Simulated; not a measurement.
A run. Input:

Input:
```yaml
crystal:
  lattice:
    - [1.9902133779, 1.1490502295, 6.8741869277]
    - [-1.9902133779, 1.1490502295, 6.8741869277]
    - [0.0, -2.298100459, 6.8741869277]
  atoms:
    - { symbol: Te, position: [0.9042390555, 0.9042390555, 0.9042390555] }
    - { symbol: Te, position: [0.0957609445, 0.0957609445, 0.0957609445] }
    - { symbol: Pt, position: [0.6306961744, 0.6306961744, 0.6306961744] }
    - { symbol: Pt, position: [0.3693038256, 0.3693038256, 0.3693038256] }
kpoints:
  mp_grid: { grid: [12, 12, 12] }
  band_path:
    path:
      - [[0.0, 0.0, 0.0], [0.5, 0.5, 0.5], [0.8147062828, 0.1852937172, 0.5]]  # Γ-T-H_2
      - [[0.5, -0.1852937172, 0.1852937172], [0.5, 0.0, 0.0], [0.0, 0.0, 0.0], [0.3426468586, -0.3426468586, 0.0]]  # H_0-L-Γ-S_0
      - [[0.6573531414, 0.0, 0.3426468586], [0.5, 0.0, 0.5], [0.0, 0.0, 0.0]]  # S_2-F-Γ
    npoints: 16
hamiltonian:
  xc: r2scan
  pseudopotentials: { kind: paw }
scf:
  n_extra_bands: 8
  convergence: { dr2_threshold: 0.0000000001 }
  occupations: { method: gaussian, width: 0.05 }
checkpoint: { write: metal.run }
output:
  forces: true
  stress: true
  eigenvalues: true
  cutoff_correction: 700 eV
  dos:
    e_range: [-15.0, 12.0]
    de: 0.05
    nscf_kmesh: { grid: [18, 18, 18] }
    projected: { site_lists: { cell: [Pt, Te] } }
```

Output (shortened):

```
basis.fft_grid_basis auto: the FFT boxes are laid along the combinations [[1, 0, -1], [0, 1, -1], [0, 0, 1]] of the cell's own vectors, 3.980, 3.980 and 7.248 …
Pseudopotential: Te, paw, valence charge 16
Pseudopotential: Pt, paw, valence charge 18
Functional definition: r2SCAN
Crystal: 4 atoms, lattice volume = 94.322 Å³
Basis set: ecut = 500 eV, 2431 PW (Γ), FFT grids on a1−a3, a2−a3, a3, exchange–correlation on 120×120×216 points (64 copies of the dense FFT grid, shifted against one another)
Bands: 42, of which v1, the nominal top of the filled ones, is band 34 counted from 1 (33 counted from 0)
Symmetry: 12 space group operations
Space group: R-3m (ITA 166), of the structure as read, at distance tolerance 4.6e-5 Å
k-points: 189 of 1728
SCF iter   1: F=—  HF=-39064.736772 eV  |F-HF|=—  |Δ(HF+E_count)|=         —  Δρ=1.09e-2  dr2=1.78e-1  dr2_τ=6.71e-2  ethr=1.77e-3  ⟨swp⟩=6.5  Hψ=32261  notcnv=0  defer=35
preconditioner: auto → LDOS
SCF iter   2: F=—  HF=-39064.759927 eV  |F-HF|=—  |Δ(HF+E_count)|=   2.32e-2  Δρ=7.86e-3  dr2=5.91e-2  dr2_τ=1.75e-2  ethr=2.62e-4  ⟨swp⟩=3.0  Hψ=14065  notcnv=0  defer=548
SCF iter   3: F=—  HF=-39064.748047 eV  |F-HF|=—  |Δ(HF+E_count)|=   1.19e-2  Δρ=1.31e-3  dr2=1.98e-3  dr2_τ=2.08e-4  ethr=8.70e-5  ⟨swp⟩=2.0  Hψ=14325  notcnv=0  defer=548
SCF iter   4: F=—  HF=-39064.747801 eV  |F-HF|=—  |Δ(HF+E_count)|=   2.46e-4  Δρ=3.31e-4  dr2=1.34e-4  dr2_τ=1.09e-5  ethr=2.91e-6  ⟨swp⟩=2.0  Hψ=10116  notcnv=0  defer=548
SCF iter   5: F=—  HF=-39064.747828 eV  |F-HF|=—  |Δ(HF+E_count)|=   2.71e-5  Δρ=8.70e-5  dr2=5.10e-6  dr2_τ=6.24e-7  ethr=1.97e-7  ⟨swp⟩=2.0  Hψ=11522  notcnv=0  defer=548
SCF iter   6: F=—  HF=-39064.747838 eV  |F-HF|=—  |Δ(HF+E_count)|=   9.56e-6  Δρ=2.04e-5  dr2=3.14e-7  dr2_τ=1.75e-8  ethr=7.50e-9  ⟨swp⟩=2.0  Hψ=11526  notcnv=0  defer=548
SCF iter   7: F=—  HF=-39064.747838 eV  |F-HF|=—  |Δ(HF+E_count)|=   3.27e-7  Δρ=5.33e-6  dr2=2.49e-8  dr2_τ=2.11e-9  ethr=4.62e-10  ⟨swp⟩=2.0  Hψ=12290  notcnv=0  defer=548
SCF iter   8: F=—  HF=-39064.747838 eV  |F-HF|=—  |Δ(HF+E_count)|=   2.70e-8  Δρ=1.34e-6  dr2=1.33e-9  dr2_τ=2.03e-10  ethr=3.67e-11  ⟨swp⟩=2.0  Hψ=12283  notcnv=0  defer=548
SCF iter   9: F=-39064.747838 eV  HF=-39064.747838 eV  |F-HF|=2.91e-11  |Δ(HF+E_count)|=  8.44e-10  Δρ=2.85e-7  dr2=5.82e-11  dr2_τ=6.39e-12  ethr=1.00e-12  ⟨swp⟩=11.0  Hψ=39540  notcnv=0
SCF 1 converged in 9 iterations: F = -39064.747838 eV  dr2 = 5.82e-11
NSCF: frozen V_eff on 115 k-points
NSCF: frozen V_eff on 580 k-points
SCF converged after 9 iterations
Free energy (F): -39064.747838 eV
Harris-Foulkes:  -39064.747838 eV  (|F-HF|=2.91e-11)
Internal energy: -39064.745434 eV  (E = F + TS)
E sigma→0 (E₀):  -39064.746636 eV
Entropy (-TS):   -0.002404 eV (-0.601 meV/atom)
Estimated correction to a cutoff of 700 eV: -0.004623 eV
Fermi energy:    13.623004 eV
--- Per-component energies (eV) ---
  E_band       = -1036.165311
  E_kinetic    = 1638.822326
  E_local      = -7413.830508  (includes V_loc(G=0)·N_el)
  E_nonlocal   = -217.645546
  E_hartree    = 3590.245437
  E_xc         = -731.533520
  E_vxc        = -900.444337  (∫ρ·V_xc dr)
  E_paw        = -28334.091858  (= ΣΔE_a)
  E_vpaw       = -1380.812949  (= ΣTr[D̂ρ^β])
  E_aug_tail   = 0.000237  (compensation charges beyond the density's cutoff)
  E_vtau       = 57.254821  (kinetic-family band-sum trace: ∫τ·v_τ [+ j·A + Jᵃ·Aᵃ] dr)
  E_ewald      = -7596.818724
  E_core_change = 0.106722  (= ΣΔE_core)
  E_smearing   = -0.002404  (= −TS)
  E_closure    = 0.000000  (closes the sum)
  Σ components = -39064.747838   (vs F -39064.747838, Δ=0.00e0)
  [band-id]    e_kinetic+e_local+e_nonlocal+2·e_hartree+e_vxc+e_vpaw+e_augmentation_tail+e_vtau = -1036.165082   (vs E_band -1036.165311, Δ=2.29e-4)
--- Forces (eV/Å), atoms counted from 1 ---
  atom   1  Te     0.00000000     0.00000000     0.00003350
  atom   2  Te     0.00000000     0.00000000    -0.00003350
  atom   3  Pt     0.00000000     0.00000000    -0.00002500
  atom   4  Pt     0.00000000     0.00000000     0.00002500
  max |Σ_I F_I| component: 1.45e-19 eV/Å
--- Stress (GPa, compression-positive) ---
        0.002324       0.000000       0.000000
        0.000000       0.002324       0.000000
        0.000000       0.000000      -0.003212
  P = ⅓ Tr σ = 0.0005 GPa (0.005 kbar)
--- Band table (eV; the first three rows and the last of 189) ---
  k-point 0: bands = ["-86.8496", "-86.8266", "-40.5918", "-40.5918", "-40.4577", "-40.4577", "-40.4226", "-40.3178", "-24.6042", "-24.6042", "-24.6022", "-24.6022", "-24.5708", "-24.5708", "-24.5690", "-24.5690", "-24.5586", "-24.5558", "0.0572", "1.4349", …
  k-point 1: bands = ["-86.8492", "-86.8269", "-40.5929", "-40.5919", "-40.4679", "-40.4567", "-40.4126", "-40.3179", "-24.6043", "-24.6040", "-24.6023", "-24.6020", "-24.5710", "-24.5708", "-24.5690", "-24.5688", "-24.5584", "-24.5557", "0.1308", "1.4636", …
  k-point 2: bands = ["-86.8482", "-86.8279", "-40.5959", "-40.5921", "-40.4858", "-40.4540", "-40.3953", "-40.3184", "-24.6043", "-24.6034", "-24.6025", "-24.6013", "-24.5713", "-24.5708", "-24.5692", "-24.5684", "-24.5580", "-24.5553", "0.3409", "1.5479", …
  k-point 188: bands = ["-86.8496", "-86.8266", "-40.5918", "-40.5918", "-40.4577", "-40.4577", "-40.4226", "-40.3178", "-24.6043", "-24.6043", "-24.6022", "-24.6022", "-24.5713", "-24.5713", "-24.5685", "-24.5685", "-24.5583", "-24.5561", "0.6046", "0.6634", …
```

Cost: around 4 core-minutes (rough) on shared cores.

The workflow started from a Materials Project entry (that database holds measured and hypothetical structures alike); the Crystallography Open Database files this formula in space group No. 166, but the cells were not matched. Whether it is the stable phase at ambient conditions was not checked. The r²SCAN relaxation kept the symmetry of its start; whether a distortion lowers the energy is not shown. No spin polarisation was allowed. A crystal of weakly bound layers computed without a dispersion correction: the cell and the soft elastic constants depend strongly on that. Scalar-relativistic: spin–orbit coupling is off unless named, which matters more the heavier the elements.

Potentials: the later of the program's two PAW sets.

The program is a plane-wave DFT code.
